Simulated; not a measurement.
**Two states of KCrF3**

```
Cr F K
1.0
     0.00000    4.28342    4.28342
     4.28342    0.00000    4.28342
     4.28342    4.28342    0.00000
Cr F K
2 6 2
Direct
  0.00000 0.00000 0.00000
  0.50000 0.50000 0.50000
  0.75000 0.25000 0.25000
  0.25000 0.75000 0.75000
  0.25000 0.75000 0.25000
  0.75000 0.25000 0.75000
  0.25000 0.25000 0.75000
  0.75000 0.75000 0.25000
  0.25000 0.25000 0.25000
  0.75000 0.75000 0.75000
```

Level: PBEsol, with U_eff = 2.42 eV on Cr d (all-electron-ortho-atomic projectors); 420 eV; 4×4×4 Γ-centred mesh; fermi-dirac occupations (width 0.0226 eV); the program, fixed geometry.

State A: Cr1 up, Cr2 up (collinear spin). State B: Cr1 up, Cr2 down (collinear spin).

Q: Compare the two self-consistent states.

A: State A is lower by 18.0 meV an atom at zero smearing.

```csv
state,free energy (meV/atom),largest moment in a small sphere (μB),net moment (μB/cell),gap on mesh (eV),pressure (GPa),largest force (eV/Å)
A,0.0,3.28,8.00,0.14,-5.4,1.03
B,18.1,3.23,0.00,1.20,-5.1,1.27
```

Origin: a known structure type with other elements, at an estimated volume, so it need not be a known compound. Caveats: the state breaks the symmetry of the cell.

Of two timed runs behind this (inputs of 10 atoms), the shorter took 48 s of wall time and the longer 65 s, on 2 threads (processor not recorded). The program was a development build.
